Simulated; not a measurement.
AlZnNO in space group P3m1 (No. 156; Al on 1b, Zn on 1c, O on 1b, N on 1c) under volume change, DFT-r²SCAN with PAW potentials, shape and atoms relaxed at each volume.

```
V (Å³/atom)  E − E(relaxed) (meV/atom)  P (GPa)  gap on the k-mesh (eV)
-----------  -------------------------  -------  ----------------------
9.974                              [?]      [?]                     [?]
10.303                            24.7    12.68                    3.16
10.632                             5.9     5.85                    2.99
10.960                             0.0     0.00                    2.83
11.289                             5.3    -5.02                    2.68
11.618                            20.1    -9.31                    2.53
11.947                             [?]      [?]                     [?]
```

Q: Complete the blanks.

A: 
- 11.947, E − E(relaxed) (meV/atom): 43.1
- 11.947, P (GPa): -13.00
- 11.947, gap on the k-mesh (eV): 2.39
- 9.974, E − E(relaxed) (meV/atom): 58.7
- 9.974, P (GPa): 20.66
- 9.974, gap on the k-mesh (eV): 3.32

Q: What does a third-order Birch–Murnaghan fit give for V₀, B₀ and B′?

A: V₀ = 10.96 Å³/atom, B₀ = 180 GPa, B′ = 4.1.

Q: How does the gap respond to pressure near equilibrium?

A: dE_g/d ln V ≈ -5.2 eV, so dE_g/dP = −(dE_g/d ln V)/B₀ ≈ 29 meV/GPa (for the gap sampled on this mesh).

The start of the workflow was typed in or built on a structure type; neither database checked (COD, Materials Project) lists it. Whether it is the stable phase at ambient conditions was not checked. The cell was relaxed with r²SCAN under the symmetry of its start; its stability against distortions is not shown here.

Potentials: the earlier of the program's two PAW sets. The files were generated under PBE; for other functionals the program regenerates the frozen cores, and for LDA and PBEsol the local potential too.
